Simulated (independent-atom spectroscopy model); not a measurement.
# CsTe₂O₆: microprobe k-ratios

Material: CsTe₂O₆, density 5.694 g/cm³ (from a DFT-relaxed cell). k-ratios are calculated against notional pure-element standards by Monte Carlo with 8000 tracks; absorption is included, secondary fluorescence is not, and H to Be give no line. Absorption of lines under 1 keV comes from tables that are poor there, so their k-ratios are uncertain by tens of per cent; lines near an edge of the matrix are ill-defined too.

Beam 20 keV at normal incidence, take-off angle 40°.

```tsv
line	mass share (%)	k-ratio	k / mass fraction	escaping fraction	mean depth (nm)
Cs Lα	27.5	0.261	0.95	0.91	450
Te Lα	52.7	0.487	0.92	0.87	460
O Kα	19.8	0.0821	0.41	0.17	550
```

Run: 0.83 s of CPU time on 1 thread of Intel(R) Xeon(R) Processor @ 2.60GHz (shared host), peak memory 0.87 GiB. The time includes the standards where they had not yet been cached.
